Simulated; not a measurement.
How far is this LaBr3 from the hull?

Theory: DFT PBE, scalar-relativistic, plane waves, PAW. All cells share a 420 eV cutoff and Γ-centred k meshes spaced at most about 0.3 Å⁻¹ (2π included). No spin polarisation.

The zero of energy is the elements' standard structures at the same level; no fitted shifts are applied. The references include crystalline Br.

All energies are static (0 K, no zero-point motion). No dispersion correction is applied, so the spacing and binding between layers, chains or molecules are poorly described (I4/mmm), and this can change margins and order among such cells. The reference form of Br is held partly by dispersion forces, which this level lacks.

The competitors are the elements and 3 reference phases of this chemical system (from databases or known types: La2Br5, LaBr2, LaBr3), relaxed at the same level; other known phases may be missing.

The candidate was reached from: random cell.

```
CELL_PARAMETERS angstrom
-2.29088 2.29088 8.66123
2.29088 -2.29088 8.66123
2.29088 2.29088 -8.66123
ATOMIC_POSITIONS crystal
La 0.00000 0.00000 0.00000
Br 0.50000 0.50000 0.00000
Br 0.84308 0.84308 0.00000
Br 0.15692 0.15692 0.00000
```

Task: Where does it stand against these competitors?

Result: Not the lowest form: another structure of the same formula lies lower. Its formation energy is -1.638 eV/atom. The lowest competing phase at this composition is this:

```
phase       space group             source  share of atoms  ΔE_f (eV/atom)
LaBr3  P6_3/m (No. 176)  Materials Project          1.0000          -2.021
```

The candidate lies 0.38 eV/atom above this phase. The candidate matches no cell in the subsets of the Crystallography Open Database and the Materials Project at hand. A phase this far over the hull is unlikely to be made.
